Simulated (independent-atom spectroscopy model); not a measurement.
Simulated characterisation of ScSi₃Ni₂

Density 4.79 g/cm³ (from a DFT-relaxed cell); formula mass 247 g/mol; mass fractions Sc 18.2 %, Si 34.2 %, Ni 47.6 %.

**Electron-excited X-ray lines.** Line intensities are computed for a thin foil, without absorption or detector efficiency. Only a fixed set of main lines is modelled (Kα, Kβ; from Sc Lℓ, Lη, Lα, Lβ1-4,6,15, Lγ1-3; from Gd Mα and Mβ, which are rough), and Siegbahn partners within 80 eV are merged at their weighted mean. Lines under 0.5 % are left out.

Conditions: 100 keV beam, spectrum up to 40 keV.

| energy (keV) | assignment | relative intensity |
| --- | --- | --- |
| 0.348 | Sc Lℓ | 4.0 |
| 0.353 | Sc Lη | 1.9 |
| 0.396 | Sc Lα1,2 | 4.3 |
| 0.400 | Sc Lβ1 | 2.2 |
| 0.468 | Sc Lβ3,4 | 1.2 |
| 0.743 | Ni Lℓ | 5.4 |
| 0.760 | Ni Lη | 1.4 |
| 0.851 | Ni Lα1,2 | 72.2 |
| 0.868 | Ni Lβ1 | 19.9 |
| 0.940 | Ni Lβ3,4 | 3.8 |
| 1.740 | Si Kα1,2 | 100.0 |
| 1.836 | Si Kβ1,3 | 2.8 |
| 4.089 | Sc Kα1,2 | 37.7 |
| 4.460 | Sc Kβ1,3 | 4.8 |
| 7.472 | Ni Kα1,2 | 67.6 |
| 8.265 | Ni Kβ1,3 | 9.2 |

**Photoelectron survey.** Peak areas are calculated for a homogeneous solid (computed cross sections, dipole angular factors, TPP-2M paths, tabulated binding energies of the elements, no chemical shifts). The TPP-2M gap parameter is set to 0, which shortens the paths if the solid is an insulator. Listed are full shells bound by more than 14 eV, with kinetic energy above 150 eV and area above 1 % of the strongest (a doublet is listed only if both partners pass the cuts on binding and kinetic energy, and then whole if its stronger partner passes 1 %); Auger lines and the 2s levels of N, O and F are left out, and shallow levels are bands in real solids.

Conditions: photon energy 1486.7 eV, 45° between source and analyser.

Peaks as binding energy (eV) (assignment, relative intensity): 28.3 (Sc 3p, 4.3), 51.1 (Sc 3s, 2.5), 66.2 (Ni 3p3/2, 18.6), 68.0 (Ni 3p1/2, 9.7), 99.2 (Si 2p3/2, 10.9), 99.8 (Si 2p1/2, 5.6), 110.8 (Ni 3s, 10.3), 149.7 (Si 2s, 16.3), 398.7 (Sc 2p3/2, 22.0), 403.6 (Sc 2p1/2, 11.3), 498.0 (Sc 2s, 13.3), 852.7 (Ni 2p3/2, 100.0), 870.0 (Ni 2p1/2, 50.8), 1008.6 (Ni 2s, 27.8).

**Core-loss edges.** Calculated core-loss signals from Born partial cross sections, each subshell integrated from its own tabulated edge; fine structure, white lines and giant resonances are missing. Listed are K, p, d and f edges from 35 to 3200 eV; where a pair is split by more than 0.35 of the window only the lower edge is given, and overlap of windows is ignored.

Conditions: 80 keV beam, collection semi-angle 20 mrad, window 200 eV.

```tsv
edge (eV)	assignment	relative intensity	cross section (b)
66	Ni M2,3	23.8	64200
99	Si L2,3	100.0	180000
399	Sc L2,3	3.9	21000
853	Ni L2,3	1.5	3950
1839	Si K	0.082	148
```

**Electron mean free paths.** Calculated: TPP-2M for λ, Dirac partial waves of free atoms for elastic scattering, and the effective attenuation length L = λ(1 − 0.738 ω), ω being the single-scattering albedo. The TPP-2M gap parameter is set to 0, which shortens the paths if the solid is an insulator. Both formulas are extrapolated above 2 keV.

TPP-2M valence count per formula unit: 35; free-electron plasmon energy 23.7 eV.

```csv
energy (eV),inelastic λ (nm),elastic (nm),transport (nm),albedo,attenuation length (nm)
100,0.511,0.265,0.613,0.454,0.339
300,0.848,0.440,1.51,0.360,0.623
500,1.19,0.590,2.71,0.304,0.921
1200,2.26,1.01,8.73,0.206,1.92
2000,3.38,1.42,18.3,0.156,2.99
3360,5.15,2.05,40.7,0.112,4.72
8000,10.6,3.97,165,0.060,10.1
9160,11.9,4.41,207,0.054,11.4
```
